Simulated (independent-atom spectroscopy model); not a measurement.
# KSbMo₂O₈: ion backscattering

Material: KSbMo₂O₈, density 4.242 g/cm³ (from a DFT-relaxed cell). Simulated ion backscattering from a thin film (Rutherford cross sections with L'Ecuyer screening, mean atomic weights, no energy loss or resonances); ideal resolution, and atoms about as light as the ion give no peak.

Conditions: 0.3 MeV ¹H ions, scattering angle 150°.

| energy (keV) | assignment | relative intensity | kinematic factor | cross section (b/sr) |
| --- | --- | --- | --- | --- |
| 237.1 | O | 14.7 | 0.7903 | 1.05 |
| 272.5 | K | 10.4 | 0.9083 | 5.91 |
| 288.5 | Mo | 100.0 | 0.9616 | 28.5 |
| 290.9 | Sb | 73.2 | 0.9696 | 41.7 |

Question: How do the shares of the listed intensity compare with the atomic fractions?

Answer: Mo: 50.4 % of the intensity, 16.7 % of the atoms; Sb: 36.9 % of the intensity, 8.3 % of the atoms; O: 7.4 % of the intensity, 66.7 % of the atoms; K: 5.2 % of the intensity, 8.3 % of the atoms. The Rutherford cross section grows roughly as Z².
